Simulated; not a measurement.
Each is relaxed and computed with PBEsol in a plane-wave PAW code. Which alone has a direct gap?
(A) BaTiO3, Amm2 (Ba on 2a, Ti on 2b, O on 4e, O on 2a)
(B) ZrO2, P2_1/c (Zr on 4e, O on 4e, O on 4e)
(C) TiO2, Pbca (Ti on 8c, O on 8c, O on 8c)
(D) TiPbO3, P4mm (Ti on 1b, Pb on 1a, O on 2c, O on 1b)

C, TiO2, Pbca (Ti on 8c, O on 8c, O on 8c). TiO2: gap 2.35 eV (direct); BaTiO3: gap 2.15 eV (indirect); TiPbO3: gap 1.71 eV (indirect); ZrO2: gap 3.60 eV (indirect). Not the usual ambient phase: BaTiO3, Amm2 (Ba on 2a, Ti on 2b, O on 4e, O on 2a). All cells were relaxed under the symmetry of their starts (and spin orders); stability against distortions was not tested throughout. Named crystals with no word on spin ran without spin polarisation. Spin–orbit coupling is left out wherever it is not named.

Potentials: the earlier of the program's two PAW sets. The files were generated under PBE; for other functionals the program regenerates the frozen cores, and for LDA and PBEsol the local potential too.
